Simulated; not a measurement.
# Zn started in the widest void in spinel ZnGa2O4, 57 atoms, charge 0

The calculation used DFT, PBEsol, PAW, plane waves.

Command:

```sh
dft run in.yaml --threads 4 --pin off --max-ram 61750MiB --runs-dir r --events-out ev --progress --plain --backend cuda --devices 0, --max-vram 37GiB
```

The input less its lattice and atoms:

```yaml
crystal:
  symmetry: { detect: false }
kpoints:
  mp_grid: { grid: [1, 1, 1], shift: [0.25, 0.25, 0.25] }
hamiltonian:
  xc: pbesol
scf:
  occupations: { method: fermi_dirac, width: 0.01 }
relax:
  f_tol: 0.03
  max_steps: 80
  escape_saddle: false
  adjacent_minimum: "off"
output:
  forces: true
  eigenvalues: true
  populations: true
```

Start:

```
Zn Ga O
1.0
     8.34002    0.00000    0.00000
     0.00000    8.34002    0.00000
     0.00000    0.00000    8.34002
Zn Ga O
9 16 32
Direct
  0.87571 0.37643 0.37559
  0.37263 0.87561 0.37341
  0.37508 0.37179 0.87780
  0.12257 0.12351 0.12268
  0.87483 0.87587 0.87264
  0.62608 0.62516 0.12401
  0.62243 0.12472 0.62552
  0.12607 0.62597 0.62335
  0.50204 0.70710 0.29128
  0.50008 0.00126 0.99808
  0.75010 0.25199 0.99971
  0.75101 0.99856 0.25014
  0.99849 0.49938 0.00026
  0.25219 0.74620 0.99874
  0.99749 0.99617 0.50353
  0.49817 0.50184 0.50186
  0.24964 0.24607 0.50538
  0.24980 0.50202 0.25012
  0.50025 0.25255 0.24989
  0.74952 0.74761 0.49855
  0.24845 0.99752 0.74952
  0.75218 0.50273 0.75216
  0.00003 0.75260 0.25192
  0.00188 0.25147 0.75289
  0.49677 0.75195 0.74765
  0.51403 0.01161 0.23925
  0.73842 0.24242 0.23596
  0.51321 0.23453 0.00876
  0.73862 0.01065 0.01297
  0.01497 0.51666 0.23947
  0.23912 0.74281 0.24471
  0.00881 0.74030 0.01034
  0.23859 0.51195 0.01108
  0.01526 0.01126 0.74068
  0.23831 0.23666 0.73459
  0.01019 0.23925 0.51212
  0.23850 0.01166 0.51125
  0.26214 0.25957 0.26370
  0.48913 0.48721 0.25838
  0.48698 0.26135 0.48953
  0.26223 0.49418 0.48577
  0.51405 0.51244 0.73954
  0.73853 0.74410 0.73811
  0.50916 0.73657 0.51338
  0.73610 0.50963 0.51520
  0.75738 0.75806 0.26187
  0.98587 0.98851 0.25673
  0.99106 0.76453 0.48756
  0.75855 0.98685 0.48898
  0.76304 0.26161 0.76222
  0.98700 0.48868 0.76135
  0.98938 0.26055 0.99090
  0.75866 0.48334 0.99004
  0.26432 0.76465 0.76241
  0.49146 0.98762 0.75865
  0.48891 0.76319 0.98970
  0.25427 0.98418 0.98975
```

Steps:

```tsv
step	energy less the first (eV)	largest force component (eV/Å)
start	0.000	8.317
1	-2.984	3.400
2	-3.962	1.311
3	-4.183	0.189
4	-4.220	0.176
5	-4.280	0.251
6	-4.380	0.314
7	-4.469	0.201
8	-4.493	0.025
9	-4.493	0.025
```

A structure on the way, about -4.28 eV from the start:

```
Zn Ga O
1.0
     8.34002    0.00000    0.00000
     0.00000    8.34002    0.00000
     0.00000    0.00000    8.34002
Zn Ga O
9 16 32
Direct
  0.87526 0.37390 0.37538
  0.30713 0.94791 0.32981
  0.37697 0.37345 0.87828
  0.12252 0.12451 0.12331
  0.87683 0.87294 0.87791
  0.64882 0.62342 0.08627
  0.62386 0.12275 0.62536
  0.12619 0.62524 0.62538
  0.49428 0.74059 0.28679
  0.50197 0.00329 0.99490
  0.75400 0.24209 0.99818
  0.75591 0.00184 0.25195
  0.00687 0.49472 0.99799
  0.24538 0.74734 0.99579
  0.99207 0.00261 0.50778
  0.50241 0.49041 0.51146
  0.24586 0.25723 0.50816
  0.24627 0.49041 0.25123
  0.50530 0.25553 0.24941
  0.75603 0.74717 0.51199
  0.24914 0.00053 0.75584
  0.75532 0.49321 0.74601
  0.99618 0.74483 0.25231
  0.00077 0.24801 0.75199
  0.49892 0.74911 0.74874
  0.51158 0.00927 0.23476
  0.74125 0.23681 0.23887
  0.51500 0.23894 0.01254
  0.73952 0.00739 0.01399
  0.01228 0.50836 0.23933
  0.24004 0.73948 0.23700
  0.00927 0.73418 0.01417
  0.24108 0.50963 0.01428
  0.01011 0.01012 0.74399
  0.23896 0.23894 0.74470
  0.00783 0.24034 0.51448
  0.22703 0.02139 0.52168
  0.26392 0.25429 0.26493
  0.49012 0.49536 0.26077
  0.48836 0.25864 0.48874
  0.26318 0.48887 0.48964
  0.51380 0.50920 0.74429
  0.73934 0.73417 0.74641
  0.51713 0.73291 0.51508
  0.74068 0.50816 0.51271
  0.75506 0.75972 0.26065
  0.99319 0.98512 0.26617
  0.98832 0.76023 0.49053
  0.75936 0.98539 0.48965
  0.76277 0.25574 0.76080
  0.99348 0.48601 0.76068
  0.99117 0.25743 0.98933
  0.77231 0.47669 0.98138
  0.26079 0.76093 0.76211
  0.48765 0.98736 0.76123
  0.48784 0.76226 0.99177
  0.26312 0.98628 0.99272
```

End:

```xyz
57
Lattice="8.3400 0.0000 0.0000 0.0000 8.3400 0.0000 0.0000 0.0000 8.3400" Properties=species:S:1:pos:R:3 pbc="T T T"
Zn    7.3136    3.1049    3.1349
Zn    2.2903    8.1237    2.5112
Zn    3.1458    3.1046    7.3234
Zn    0.9806    1.0954    0.9171
Zn    7.3145    7.2754    7.3234
Zn    5.3102    5.1081    0.9099
Zn    5.2165    1.0071    5.2136
Zn    1.0719    5.2025    5.2117
Zn    3.9999    6.4106    2.5020
Ga    4.2076    8.3380    8.3023
Ga    6.2597    2.0462    8.3201
Ga    6.3166    0.0065    2.0988
Ga    0.0330    4.1605    8.3191
Ga    2.0795    6.2114    8.3010
Ga    8.3003    8.3396    4.2511
Ga    4.2095    4.0925    4.2520
Ga    2.0778    2.1160    4.2505
Ga    2.0695    4.0995    2.0990
Ga    4.2186    2.1083    2.0984
Ga    6.3237    6.2087    4.2518
Ga    2.0984    8.3208    6.2750
Ga    6.2908    4.1286    6.2487
Ga    8.3089    6.1991    2.0993
Ga    0.0001    2.0795    6.2489
Ga    4.1906    6.2286    6.2751
O     4.2487    0.0379    1.9810
O     6.1798    1.9689    1.9956
O     4.2838    1.9730    0.1197
O     6.1823    0.0723    0.1197
O     0.1082    4.2383    1.9940
O     2.0361    6.1673    1.9837
O     0.1047    6.1358    0.1194
O     2.0068    4.2362    0.1187
O     0.0994    0.0835    6.2071
O     1.9962    1.9806    6.2082
O     0.0895    1.9877    4.2828
O     1.9435    0.1330    4.3294
O     2.1976    2.1009    2.1960
O     4.0929    4.1101    2.1977
O     4.0813    2.1484    4.0817
O     2.2078    4.0605    4.0820
O     4.2936    4.2305    6.2073
O     6.1892    6.1249    6.2095
O     4.3409    6.0764    4.3274
O     6.1969    4.2204    4.2834
O     6.3099    6.3251    2.1952
O     8.3179    8.2202    2.1992
O     8.2679    6.3364    4.0826
O     6.3565    8.2102    4.0817
O     6.3547    2.1430    6.3442
O     8.2765    4.0647    6.3442
O     8.2286    2.1915    8.2183
O     6.4059    4.0142    8.2170
O     2.1996    6.3283    6.3529
O     4.0896    8.2181    6.3545
O     4.0906    6.3293    8.2728
O     2.2003    8.2201    8.2710
```

The calculation finished and met its thresholds.

Time: 16 s of wall time on one NVIDIA H100 with 4 processor threads, on a host shared with other runs; peak host memory 1.3 GiB.

Q: How much energy did the relaxation gain, and which atom moved most?

A: 4.49 eV in 9 steps, from a start with small random displacements (neighbours that lie too close to an added atom are first pushed off); atom 2 (Zn) moved 1.31 Å, the median atom 0.06 Å (drift of the whole cell removed).

The one k point has no symmetry partners, which can distort the end along one axis.
